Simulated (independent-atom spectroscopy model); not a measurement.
Angle-resolved photoemission from 2.3 nm SiO₂ on GaN

Simulated: angle-resolved photoelectron peak ratio of a uniform film on a substrate, with effective attenuation lengths from TPP-2M inelastic mean free paths (nominal band gaps) corrected for elastic scattering by the single-scattering albedo, Dirac-Hartree-Slater cross sections, magic-angle geometry in the dipole approximation. Angles are from the surface normal. Film SiO₂ (2.14 g/cm³) on GaN (6.15 g/cm³), photon energy 1253.6 eV, peaks O 1s (film) and Ga 3p3/2 (substrate).

Attenuation lengths: 2.06 nm for the film peak in the film, 3.07 nm for the substrate peak in the film and 1.76 nm in the substrate.

The ratio is R = R∞·[1 − exp(−d/(L_f cos θ))]/exp(−d/(L_s cos θ)), with L_f and L_s the first two lengths and R∞ = 1.683 the ratio of the bulk signals, which holds the third.

| emission angle (°) | film/substrate ratio |
| --- | --- |
| 0 | 2.39 |
| 10 | 2.44 |
| 20 | 2.59 |
| 30 | 2.89 |
| 40 | 3.43 |
| 45 | 3.85 |
| 50 | 4.44 |
| 55 | 5.32 |
